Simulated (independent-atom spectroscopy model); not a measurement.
**X-ray reflectivity of CuO / Au / Al₂O₃**

Simulated: specular X-ray reflectivity by Parratt recursion with Névot-Croce roughness and Henke factors; no beam divergence or background; θ is the grazing angle of incidence, not 2θ. Photon energy 6930.3 eV; layers from the top.

```
layer  density (g/cm³)  thickness (nm)  roughness of its top (nm)
  CuO             6.07            8.37                        0.4
   Au             17.6            9.94                       0.73
Al₂O₃             3.95       substrate                       0.41
```

| θ (°) | log₁₀ R |
| --- | --- |
| 0.1 | -0.01 |
| 0.15 | -0.01 |
| 0.2 | -0.01 |
| 0.25 | -0.02 |
| 0.3 | -0.02 |
| 0.35 | -0.04 |
| 0.4 | -0.06 |
| 0.45 | -0.10 |
| 0.5 | -0.21 |
| 0.55 | -0.42 |
| 0.6 | -0.55 |
| 0.65 | -0.61 |
| 0.7 | -0.82 |
| 0.75 | -1.33 |
| 0.8 | -1.98 |
| 0.85 | -1.73 |
| 0.9 | -1.67 |
| 0.95 | -1.90 |
| 1 | -2.24 |
| 1.05 | -2.32 |
| 1.1 | -2.31 |
| 1.15 | -2.55 |
| 1.2 | -3.30 |
| 1.25 | -3.34 |
| 1.3 | -2.65 |
| 1.35 | -2.46 |
| 1.4 | -2.53 |
| 1.45 | -2.84 |
| 1.5 | -3.45 |
| 1.55 | -3.77 |
| 1.6 | -3.44 |
| 1.65 | -3.46 |
| 1.7 | -3.94 |
| 1.75 | -4.85 |
| 1.8 | -3.70 |
| 1.85 | -3.34 |
| 1.9 | -3.28 |
| 1.95 | -3.47 |
| 2 | -3.97 |
| 2.05 | -5.08 |
| 2.1 | -4.34 |
| 2.15 | -4.00 |
| 2.2 | -4.06 |
| 2.25 | -4.48 |
| 2.3 | -5.08 |
| 2.35 | -4.43 |
| 2.4 | -4.11 |
| 2.45 | -4.08 |
| 2.5 | -4.32 |
| 2.55 | -4.96 |
| 2.6 | -5.74 |
| 2.65 | -4.79 |
| 2.7 | -4.54 |
| 2.75 | -4.62 |
| 2.8 | -5.03 |
| 2.85 | -5.76 |
| 2.9 | -5.21 |
| 2.95 | -4.85 |
| 3 | -4.82 |
| 3.05 | -5.06 |

The reflectivity stays below one half from 0.55° on. Away from its ends the grid shows 8 minima deeper than 0.02 in log₁₀ R, and log₁₀ R is -5.1 at 3.05°.
